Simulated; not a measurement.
A run. Input:

Input:
```yaml
crystal:
  lattice:
    - [-2.0529704888, 2.0529704888, 4.3871583017]
    - [2.0529704888, -2.0529704888, 4.3871583017]
    - [2.0529704888, 2.0529704888, -4.3871583017]
  atoms:
    - { symbol: Ti, position: [0.9812860091, 0.4812860091, 0.5] }
    - { symbol: Ti, position: [0.2312860091, 0.2312860091, 0.0] }
    - { symbol: Ti, position: [0.7687139909, 0.7687139909, 0.0] }
    - { symbol: Ti, position: [0.5187139909, 0.0187139909, 0.5] }
    - { symbol: N, position: [0.75, 0.25, 0.5] }
    - { symbol: N, position: [0.0, 0.0, 0.0] }
kpoints:
  mp_grid: { grid: [14, 14, 14] }
hamiltonian:
  xc: pbesol
  pseudopotentials: { kind: paw }
scf:
  occupations: { method: fermi_dirac, width: 0.1 }
phonons:
  method: dfpt
  response_accuracy: low
  eigenvectors: true
  rigid_motions: translations
```

Output (shortened):

```
Pseudopotential: Ti, paw, valence charge 12
Pseudopotential: N, paw, valence charge 5
Functional definition: PBEsol
Crystal: 6 atoms, lattice volume = 73.962 Å³
Basis set: ecut = 420 eV, 1443 PW (Γ), exchange–correlation on 72×72×72 points (8 copies of the dense FFT grid, shifted against one another)
Bands: 35, of which v1, the nominal top of the filled ones, is band 29 counted from 1 (28 counted from 0)
Symmetry: 16 space group operations
k-points: 428 of 2744 (irreducible under 4 space group operations, time reversal used)
SCF iter   1: F=—  HF=-10661.314806 eV  |F-HF|=—  |Δ(HF+E_count)|=         —  Δρ=1.07e-2  dr2=5.75e-2  ethr=1.77e-3  ⟨swp⟩=4.2  Hψ=58192  notcnv=0
preconditioner: auto → Kerker (q_TF=auto, 2.620 Å⁻¹)
SCF iter   2: F=—  HF=-10661.296639 eV  |F-HF|=—  |Δ(HF+E_count)|=   1.82e-2  Δρ=5.14e-3  dr2=1.52e-2  ethr=9.91e-5  ⟨swp⟩=3.0  Hψ=29635  notcnv=0
SCF iter   3: F=—  HF=-10661.291619 eV  |F-HF|=—  |Δ(HF+E_count)|=   5.02e-3  Δρ=1.08e-3  dr2=1.18e-3  ethr=2.63e-5  ⟨swp⟩=2.1  Hψ=21221  notcnv=0
SCF iter   4: F=—  HF=-10661.291316 eV  |F-HF|=—  |Δ(HF+E_count)|=   3.04e-4  Δρ=3.27e-4  dr2=9.38e-5  ethr=2.03e-6  ⟨swp⟩=2.0  Hψ=19701  notcnv=0
SCF iter   5: F=—  HF=-10661.291292 eV  |F-HF|=—  |Δ(HF+E_count)|=   2.37e-5  Δρ=1.51e-4  dr2=2.21e-5  ethr=1.62e-7  ⟨swp⟩=2.0  Hψ=20618  notcnv=0
SCF iter   6: F=—  HF=-10661.291285 eV  |F-HF|=—  |Δ(HF+E_count)|=   6.92e-6  Δρ=3.02e-5  dr2=7.36e-7  ethr=3.81e-8  ⟨swp⟩=2.0  Hψ=20416  notcnv=0
SCF iter   7: F=—  HF=-10661.291285 eV  |F-HF|=—  |Δ(HF+E_count)|=   1.74e-7  Δρ=6.79e-6  dr2=2.55e-8  ethr=1.27e-9  ⟨swp⟩=2.0  Hψ=19395  notcnv=0
SCF iter   8: F=—  HF=-10661.291285 eV  |F-HF|=—  |Δ(HF+E_count)|=   1.73e-9  Δρ=1.87e-6  dr2=2.17e-9  ethr=4.40e-11  ⟨swp⟩=3.0  Hψ=29718  notcnv=0
SCF iter  10: F=-10661.291285 eV  HF=-10661.291285 eV  |F-HF|=5.46e-12  |Δ(HF+E_count)|=  7.28e-12  Δρ=8.80e-8  dr2=3.48e-12  ethr=1.00e-12  ⟨swp⟩=6.0  Hψ=61341  notcnv=0
SCF 1 converged in 10 iterations: F = -10661.291285 eV  dr2 = 3.48e-12
DFPT response loops at Γ: preconditioner auto → Kerker (q_TF=auto, 2.620 Å⁻¹) (partly filled bands, converged f_vac=0.000) …
SCF converged after 10 iterations
Free energy (F): -10661.291285 eV
Harris-Foulkes:  -10661.291285 eV  (|F-HF|=5.46e-12)
Internal energy: -10661.206116 eV  (E = F + TS)
E sigma→0 (E₀):  -10661.248700 eV
Entropy (-TS):   -0.085169 eV (-14.195 meV/atom)
Fermi energy:    14.525286 eV
--- Per-component energies (eV) ---
  E_band       = -536.121713
  E_kinetic    = 1360.680300
  E_local      = -3559.362847  (includes V_loc(G=0)·N_el)
  E_nonlocal   = 123.902782
  E_hartree    = 1451.353980
  E_xc         = -511.349831
  E_vxc        = -645.496067  (∫ρ·V_xc dr)
  E_paw        = -4333.975693  (= ΣΔE_a)
  E_vpaw       = -718.554599  (= ΣTr[D̂ρ^β])
  E_aug_tail   = 0.000669  (compensation charges beyond the density's cutoff)
  E_ewald      = -5193.069212
  E_core_change = 0.613735  (= ΣΔE_core)
  E_smearing   = -0.085169  (= −TS)
  E_closure    = 0.000000  (closes the sum)
  Σ components = -10661.291285   (vs F -10661.291285, Δ=0.00e0)
  [band-id]    e_kinetic+e_local+e_nonlocal+2·e_hartree+e_vxc+e_vpaw+e_augmentation_tail = -536.121801   (vs E_band -536.121713, Δ=-8.78e-5)
--- Band table (eV; the first three rows and the last of 428) ---
  k-point 0: bands = ["-42.1256", "-41.9762", "-41.9700", "-41.9477", "-18.7648", "-18.6821", "-18.6821", "-18.5765", "-18.5765", "-18.4227", "-18.4210", "-18.3147", "-18.3147", "-18.1706", "-18.1546", "-18.1546", "-1.5053", "-0.8551", "9.5344", "10.0402", …
  k-point 1: bands = ["-42.1216", "-41.9779", "-41.9698", "-41.9502", "-18.7603", "-18.7113", "-18.6636", "-18.6041", "-18.5544", "-18.4025", "-18.4018", "-18.3281", "-18.3098", "-18.1762", "-18.1761", "-18.1549", "-1.4428", "-0.8078", "9.3990", "9.9529", …
  k-point 2: bands = ["-42.1099", "-41.9827", "-41.9695", "-41.9571", "-18.7777", "-18.7437", "-18.6639", "-18.6120", "-18.4953", "-18.3744", "-18.3707", "-18.3517", "-18.2954", "-18.2317", "-18.1923", "-18.1561", "-1.2635", "-0.6735", "9.0681", "9.6818", …
  k-point 427: bands = ["-42.0609", "-42.0609", "-41.9493", "-41.9493", "-18.8020", "-18.8020", "-18.5403", "-18.5403", "-18.4121", "-18.4121", "-18.3537", "-18.3537", "-18.2740", "-18.2740", "-18.2377", "-18.2377", "-1.1322", "-1.1322", "9.2263", "9.2263", …
--- Phonons (Γ-DFPT): 5 representative perturbations + reference, on 428 of 2744 k-points (Σ response iterations 15) ---
  ASR residual: 1.261e-3 → 0.000e0 eV/Å²; symmetrization residual: 8.781e-5 eV/Å²
  ASR residual per site (eV/Å²): 1.26e-3 1.26e-3 1.26e-3 1.26e-3 7.58e-5 7.58e-5
  Γ frequencies (cm⁻¹): 0.00 0.00 0.00 221.00 221.00 253.76 253.76 301.93 306.43 308.03 308.03 326.64 618.45 618.45 629.16 636.11 636.11 651.08
  non-analytic LO–TO correction: not included (Born effective charges unavailable; polar crystals: no LO–TO splitting at Γ)
```

Cost: very roughly 12 core-minutes on shared cores.

Space group I4_1/amd (anti-anatase). The workflow started from a Materials Project entry (that database holds measured and hypothetical structures alike); the Crystallography Open Database files this formula in space group No. 141, but the cells were not matched. Whether it is the stable phase at ambient conditions was not checked. The PBEsol relaxation kept the symmetry of its start; of distortions, only those at the zone centre were tested. No spin polarisation was allowed. As this level gives no gap, phonon frequencies hold no LO–TO term and depend on the k-mesh and smearing (Fermi–Dirac, 0.1 eV here).

Potentials: the later of the program's two PAW sets.

The program is a plane-wave DFT code.
